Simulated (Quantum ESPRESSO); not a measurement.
**How field gradients follow strain in AlGaN2 (P3m1)**

```xyz
4
Lattice="3.1453 0.0000 0.0000 -1.5726 2.7239 0.0000 0.0000 0.0000 5.0969" Properties=species:S:1:pos:R:3 pbc="T T T"
Al     0.0000     0.0000     5.0931
Ga     1.5726     0.9080     2.5340
N      1.5726     0.9080     0.5698
N      0.0000     0.0000     3.2017
```
The geometry is a computed Materials Project entry, not a measured one. It is AlGaN2 in P3m1; whether this form has been observed was not checked. Stability against distortions was not tested.

Isotropic strain: all lattice vectors are scaled together, so the volume changes by about three times as much; fractional positions kept.

Method: field gradients by PBE PAW (JTH datasets; density from pw.x of a modified build of Quantum ESPRESSO, gradients reconstructed from it by a script), 25 Ha, k-mesh 8×8×5 through Γ. Values are those of the named site's first atom. Cores are frozen. Against all-electron runs on small test molecules, this scheme's |Vzz| missed by −7 % on Al, −8 % on Ga, under 1 % on N. Static lattice: thermal averaging is not included.

```json
[
 {"lattice scale factor": "0.98", "Vzz Ga (a.u.)": "0.117", "Vzz N1 (a.u.)": "0.195", "Vzz N2 (a.u.)": "-0.155"},
 {"lattice scale factor": "1", "Vzz Ga (a.u.)": "0.104", "Vzz N1 (a.u.)": "0.187", "Vzz N2 (a.u.)": "-0.152"},
 {"lattice scale factor": "1.02", "Vzz Ga (a.u.)": "0.093", "Vzz N1 (a.u.)": "0.179", "Vzz N2 (a.u.)": "-0.149"}
]
```
